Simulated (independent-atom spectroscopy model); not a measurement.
**Y₂Ge₂O₇: electron backscattering and penetration**

Material: Y₂Ge₂O₇, density 5.919 g/cm³ (from a DFT-relaxed cell). Monte Carlo simulation with 6000 electron tracks, free-atom Dirac elastic cross sections and the Joy-Luo stopping power; no straggling, secondaries or channelling.

Input settings:

```yaml
task: "sem"
elements: ["Y", "Ge", "O"]
counts: [2, 2, 7]
density: 5.919   # g/cm^3
beam_energy: [3, 25, 50]   # keV
tilt: 45   # deg
```

Beam tilt 45° from the normal.

| beam (keV) | backscatter coefficient | mean exit energy / beam energy | depth holding 99 % of tracks (nm) | median deposition depth (nm) | radius holding 90 % of exits (nm) |
| --- | --- | --- | --- | --- | --- |
| 3 | 0.36 | 0.70 | 68 | 19 | 41 |
| 25 | 0.40 | 0.73 | 2100 | 610 | 1300 |
| 50 | 0.39 | 0.74 | 6900 | 2000 | 4300 |

Run: 2.3 s of CPU time on 1 thread of Intel(R) Xeon(R) Processor @ 2.60GHz (shared host), peak memory 0.87 GiB.
